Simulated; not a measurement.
Input file for the program:

Input:
```yaml
crystal:
  lattice:
    - [2.7678733583, 1.597950765, 0.0]
    - [-2.7678733583, 1.597950765, 0.0]
    - [-1.8490816046, 0.0, 5.2208299299]
  atoms:
    - { symbol: Ce, position: [0.2502224734, 0.7497775266, 0.2500078941] }
    - { symbol: Ce, position: [0.7497775266, 0.2502224734, 0.7499921059] }
kpoints:
  mp_grid: { grid: [15, 15, 8] }
basis: { xc_grid: 2 }
hamiltonian:
  xc: lda
  pseudopotentials: { kind: paw }
scf:
  occupations: { method: gaussian, width: 0.1 }
relax:
  f_tol: 0.002
  max_steps: 60
  cell: { stress_tol: 0.008 }
output: { eigenvalues: true }
```

Output (shortened):

```
Pseudopotential: Ce, paw, valence charge 12
Functional definition: SPW92
Crystal: 2 atoms, lattice volume = 46.183 Å³
Basis set: ecut = 420 eV, 923 PW (Γ), exchange–correlation on 48×48×80 points (8 copies of the dense FFT grid, shifted against one another)
Bands: 31, of which v1, the nominal top of the filled ones, is band 12 counted from 1 (11 counted from 0)
Symmetry: 4 space group operations
Space group: C2/m (ITA 12), of the structure as read, at distance tolerance 3.6e-5 Å
k-points: 488 of 1800
SCF 1 converged in 6 iterations: F = -12795.320752 eV  dr2 = 5.92e-8
relax step   1: F+E_penalty+E_count = -12795.32075178 eV  Δ(F+E_penalty+E_count) = +0.000e0 eV  max|allowed force component| = 1.049e-3 eV/Å  Δτ_max = 0.0000 Å  P = -0.100 GPa  Ω = 46.183 Å³  (6 SCF iters, dr2 threshold 1.00e-7 eV, accepted)
Crystal: 2 atoms, lattice volume = 46.078 Å³
SCF 2 converged in 6 iterations: F = -12795.320864 eV  dr2 = 1.84e-10
relax step   2: F+E_penalty+E_count = -12795.32086422 eV  Δ(F+E_penalty+E_count) = -1.124e-4 eV  max|allowed force component| = 5.597e-4 eV/Å  Δτ_max = 0.0005 Å  P = +0.031 GPa  Ω = 46.078 Å³  energy of the carried Pulay correction = +3.996e-5 eV  (6 SCF …
Crystal: 2 atoms, lattice volume = 46.096 Å³
SCF 3 converged in 6 iterations: F = -12795.320872 eV  dr2 = 6.99e-12
relax step   3: F+E_penalty+E_count = -12795.32087241 eV  Δ(F+E_penalty+E_count) = -8.185e-6 eV  max|allowed force component| = 4.447e-4 eV/Å  Δτ_max = 0.0002 Å  P = +0.007 GPa  Ω = 46.096 Å³  energy of the carried Pulay correction = +3.289e-5 eV  (6 SCF …
Crystal: 2 atoms, lattice volume = 46.102 Å³
SCF 4 converged in 6 iterations: F = -12795.320874 eV  dr2 = 4.43e-13
relax step   4: F+E_penalty+E_count = -12795.32087355 eV  Δ(F+E_penalty+E_count) = -1.144e-6 eV  max|allowed force component| = 6.774e-5 eV/Å  Δτ_max = 0.0004 Å  P =  0.000 GPa  Ω = 46.102 Å³  energy of the carried Pulay correction = +3.058e-5 eV  (6 SCF …
Crystal: 2 atoms, lattice volume = 46.102 Å³
SCF 5 converged in 9 iterations: F = -12795.320843 eV  dr2 = 3.25e-18
relax step   5: F+E_penalty+E_count = -12795.32084251 eV  Δ(F+E_penalty+E_count) = +3.104e-5 eV  max|allowed force component| = 6.796e-5 eV/Å  Δτ_max = 0.0000 Å  P =  0.000 GPa  Ω = 46.102 Å³  stress off target by 5.01e-3 GPa  SCF on the basis re-selected at …
SCF converged after 9 iterations
Stability not checked: this state was not tested for a lower state beside it, because too few of the mixer's solves of this state at the end of the SCF gave a …
Free energy (F): -12795.320843 eV
Harris-Foulkes:  -12795.320843 eV  (|F-HF|=7.28e-12)
Internal energy: -12795.300872 eV  (E = F + TS)
E sigma→0 (E₀):  -12795.310857 eV
Entropy (-TS):   -0.019971 eV (-9.985 meV/atom)
Fermi energy:    18.810046 eV
--- Per-component energies (eV) ---
  E_band       = 98.715809
  E_kinetic    = 754.428386
  E_local      = -497.628749  (includes V_loc(G=0)·N_el)
  E_nonlocal   = -70.595892
  E_hartree    = 176.363563
  E_xc         = -447.761840
  E_vxc        = -500.845583  (∫ρ·V_xc dr)
  E_paw        = -10606.603211  (= ΣΔE_a)
  E_vpaw       = 60.630522  (= ΣTr[D̂ρ^β])
  E_aug_tail   = 0.000000  (compensation charges beyond the density's cutoff)
  E_ewald      = -2104.373829
  E_core_change = 0.870700  (= ΣΔE_core)
  E_smearing   = -0.019971  (= −TS)
  E_closure    = 0.000000  (closes the sum)
  Σ components = -12795.320843   (vs F -12795.320843, Δ=0.00e0)
--- Forces (eV/Å), atoms counted from 1 ---
  atom   1  Ce    -0.00006796     0.00000000     0.00001372
  atom   2  Ce     0.00006796     0.00000000    -0.00001372
  max |Σ_I F_I| component: 0.00e0 eV/Å
--- Stress (GPa, compression-positive) ---
        0.000447       0.000000       0.004590
        0.000000      -0.000946       0.000000
        0.004590       0.000000       0.000390
  P = ⅓ Tr σ =  0.0000 GPa ( 0.000 kbar)
--- Band table (eV; the first three rows and the last of 488) ---
  k-point 0: bands = ["-16.2172", "-15.3699", "-0.6223", "2.8713", "2.8820", "3.3895", "3.3937", "3.3982", "16.3392", "16.4871", "18.4313", "18.5312", "19.2011", "19.2022", "19.2100", "19.2819", "19.2823", "19.7295", "19.9628", "19.9655", "20.0570", …
  k-point 1: bands = ["-16.1882", "-15.4061", "-0.4930", "2.8899", "2.9001", "3.2037", "3.3694", "3.3723", "16.5296", "16.5572", "18.3577", "18.5590", "19.1840", "19.2088", "19.2124", "19.2872", "19.2876", "19.7133", "19.7751", "19.7822", "19.9500", …
  k-point 2: bands = ["-16.1047", "-15.5072", "-0.1188", "2.6803", "2.9433", "2.9521", "3.3110", "3.3123", "16.6549", "17.0599", "18.2535", "18.6369", "19.1231", "19.2290", "19.2323", "19.3023", "19.3028", "19.6064", "19.6125", "19.6530", "19.7306", …
  k-point 487: bands = ["-15.3877", "-15.0876", "-0.4829", "-0.2290", "1.7193", "1.9703", "2.7995", "2.8325", "15.5378", "16.3226", "16.7081", "18.4223", "19.2630", "19.2953", "19.3241", "19.5001", "19.5142", "19.6375", "19.6979", "19.7609", "19.8308", …
--- Relaxed structure (4 steps of the walk, 4 accepted, 1 SCFs on fresh bases) ---
  F+E_penalty+E_count = -12795.32084251 eV   max|allowed force component| = 6.796e-5 eV/Å   (the final SCF, on the basis selected at the relaxed cell)
  cell:  # Å, volume = 46.1023 Å³
    - [2.766364070624411, 1.5982880090312044, 0.004531479196241421]
    - [-2.766364070624411, 1.5982880090312044, -0.004531479196241421]
    - [-1.8395259368119035, 0.0, 5.210473975441349]
  atoms:
    - { symbol: Ce, position: [0.2500141374391172, 0.7499858625608827, 0.24999962906314604] }
    - { symbol: Ce, position: [0.7499858625608827, 0.25001413743911727, 0.7500003709368542] }
```

Cost: about 3 core-minutes (a rough figure) on shared cores.

Space group I4/mmm (nearly fcc (Cu type)). The cell lies within 0.08 Å of space group Fm-3m (fcc (Cu type)), so the lower symmetry may be a remainder of the relaxation. The cell was relaxed with LDA under the symmetry of its start. The run is not spin-polarised. The 4f shell is in the valence. No Hubbard U is applied. Point labels and valley counts follow the cell and symmetry of the run, lower than the named group. Spin–orbit coupling is left out wherever it is not named.

Potentials: the later of the program's two PAW sets.

The program is a plane-wave DFT code.
